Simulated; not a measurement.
A generated cell, not matched to a known phase here, of AlGa₂N₃: Cmc2₁ (No. 36), oS24; a = 9.473 Å, b = 5.467 Å, c = 5.128 Å, α = β = γ = 90.00°; Ga 8b (0.166, 0.168, 0.001); Al 4a (0.000, 0.665, 0.002); N 8b (0.337, 0.330, 0.120); N 4a (0.000, 0.341, 0.131). Level of theory: PBEsol (plane waves to 420 eV, PAW, scalar-relativistic). Element references, the lowest calculated here: Al (Fm-3m), Ga (Cmce), N (Pa-3); gases are represented by their molecular solids.

Total energies (eV/atom, σ → 0; comparable only within this code, potentials and settings):

```csv
phase,E (eV/atom)
AlGa2N3 (Cmc2₁),-1525.273
Al (Fm-3m),-524.548
Ga (Cmce),-3743.203
N (Pa-3),-378.482
AlN (P6₃mc),-452.979
```

### Question
What is the formation energy of this Cmc2₁ form of AlGa2N3 from the elements?

### Answer
E_f = -1525.273 − [1 × (-524.548) + 2 × (-3743.203) + 3 × (-378.482)] / 6 = -0.87 eV/atom (-5.2 eV per formula unit).

A lower structure of this composition may exist.

Static energies, no anion corrections, no zero-point energy. Values are rounded to 0.01 eV/atom. Not shown to be the ambient phase of their composition (a lower form may be missing, and a cell relaxed within its start's symmetry can be a saddle point): AlGa2N3 (Cmc2₁). The compounds carry no spin polarisation.
